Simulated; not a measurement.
## Rayleigh speed from elastic constants

Screening note. A thin piezoelectric film on a fast substrate raises the frequency that a given finger pitch reaches and keeps the wave at the surface.

The reference row is 4H-SiC. Isotropic (polycrystal) averages. Wavelength 2 μm (twice a pitch of 1.0 μm); target 3.5 GHz. All rows have a gap at this level.

### Data

Methods, by column: v_l, v_t: PBE, elastic tensor, Hill average; density: PBE, relaxed cell.

Definitions used: ν = (v_l² − 2v_t²)/(2(v_l² − v_t²)); v_R ≈ v_t (0.87 + 1.12ν)/(1 + ν); f = v_R/wavelength; pitch = v_R/2f.

| crystal | v_l (km/s) | v_t (km/s) | density (g/cm³) | Poisson ratio | Rayleigh speed (km/s) | frequency (GHz) | pitch for the target (nm) |
|---|---|---|---|---|---|---|---|
| 3C-SiC | 12.06 | 7.66 | 3.17 | 0.162 | 6.931 | 3.47 | 990 |
| AlN (zinc blende) | 10.51 | 6.13 | 3.19 | 0.242 | 5.632 | 2.82 | 805 |
| 4H-SiC, reference | 12.05 | 7.64 | 3.17 | 0.164 | 6.916 | 3.46 | 988 |
| AlAs (zinc blende) | 5.78 | 3.33 | 3.60 | 0.252 | 3.065 | 1.53 | 438 |
| Ge3N4 (P6₃/m) | 7.40 | 3.93 | 5.10 | 0.304 | 3.648 | 1.82 | 521 |

Runs started from generated or typed cells of the structure named: 3C-SiC; AlN; AlAs. Over 15 meV/atom above the lowest phase of their formula at hand: AlN (24 meV/atom, r²SCAN). Spin–orbit coupling is left out unless named.

### Worked example

For 3C-SiC, step by step:

ν = (12.06² − 2 × 7.66²)/(2 × (12.06² − 7.66²)) = 0.162; v_R = 7.66 × (0.87 + 1.12 × 0.162)/(1 + 0.162) = 6.931 km/s; f = 6.931/2 = 3.47 GHz; pitch for the target: 500 × 6.931/3.5 = 990 nm.

### Result

By Rayleigh speed (highest first): 3C-SiC (6.931 ± 0.35) ≈ 4H-SiC (6.916 ± 0.35), AlN (5.632 ± 0.30), Ge3N4 (3.648 ± 0.20), AlAs (3.065 ± 0.16). The ± follows from allowances picked for this note (v_l 5 %, v_t 5 %, 3 % for the model), carried to first order and added in quadrature; ≈ joins neighbours closer than their two ± added in quadrature. On this figure 0 of 4 candidates do clearly better than the reference.

### Caveats

Single-crystal speeds depend on cut and direction, and the film changes the speed. Where several phases of a formula are at hand, those over 0.1 eV/atom above the lowest were not drawn (by r²SCAN where it compared them, else by the largest value; a layered or molecular lowest phase counts only with a dispersion term); other phases could lie lower still. The rows are a sample of crystals with v_t over 3 km/s, picked without regard to agreement with measurement. Limits of the draw: gap over 0.3 eV, v_l over 1.45 v_t, v_t over 3 km/s; for moduli and speeds, an anisotropy index under 2.5, no layered crystals; no unfamiliar magnets, and cubic perovskites only if shown or known to be stable. As a rule kept out of such tables: 4f compounds, open-shell compounds run without a Hubbard term, cells found unstable in the tests at hand, cells close to a higher symmetry, and runs set to a pressure or over 12 % in volume from the crystal's fullest run.
